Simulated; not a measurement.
Simulated. Plane-wave DFT: natural occupations of the f shells on orthogonalised atomic orbitals at the end of the run, rising, by spin; atoms or cell relaxed as the task says.

```
cell
1.0
     4.4504    0.0000    0.0000
     0.0000    5.5130    0.0000
     0.0000    0.0000    9.7888
Ag Al Eu
5 5 2
Direct
  0.0000 0.5000 0.3215
  0.0000 0.0000 0.8325
  0.0000 0.0000 0.1675
  0.0000 0.5000 0.6785
  0.5000 0.5000 0.5000
  0.5000 0.0000 0.0000
  0.5000 0.7532 0.2536
  0.5000 0.2468 0.7464
  0.5000 0.2468 0.2536
  0.5000 0.7532 0.7464
  0.0000 0.5000 0.0000
  0.0000 0.0000 0.5000
```

Starting moments (μB): Eu number 1 7, Eu number 2 7; others 0.

- cell charge: 0 e
- spin: collinear
- scf start: atoms
- lower state search: off
- functional: PBE
- wave cutoff: 420 eV
- k mesh: 4, 4, 2
- k shift: 0, 0, 0 mesh steps
- gaussian smearing: 0.1 eV
- task: single point

Task: How are the f shells occupied at the end?

Result: 

| shell atom | shell element | shell spin | shell occupation 1 (e) | shell occupation 2 (e) | shell occupation 3 (e) | shell occupation 4 (e) | shell occupation 5 (e) | shell occupation 6 (e) | shell occupation 7 (e) |
| --- | --- | --- | --- | --- | --- | --- | --- | --- | --- |
| 11 | Eu | up | 0.94 | 0.96 | 0.96 | 0.96 | 0.97 | 0.97 | 0.99 |
| 11 | Eu | down | 0 | 0 | 0 | 0 | 0 | 0 | 0.01 |
| 12 | Eu | up | 0.94 | 0.95 | 0.96 | 0.97 | 0.98 | 0.98 | 0.99 |
| 12 | Eu | down | 0 | 0 | 0 | 0 | 0 | 0 | 0 |

Caveats: 4f shell without a U, which puts 4f levels too near the Fermi level; coarse k mesh; occupations loosely converged; open f or d shells may hold a state above the lowest.

Cost: the PBE single point behind this (12 atoms in its input) needed 17 s (wall time) on 8 threads of Arm Neoverse V2, with a peak memory of 1.6 GiB. Command: `dft run input.yaml --threads 8 --pin off --max-ram 14336MiB --backend cpu --events-out ev --progress --plain --runs-dir out`. The host was shared with other jobs. The program was a development build.
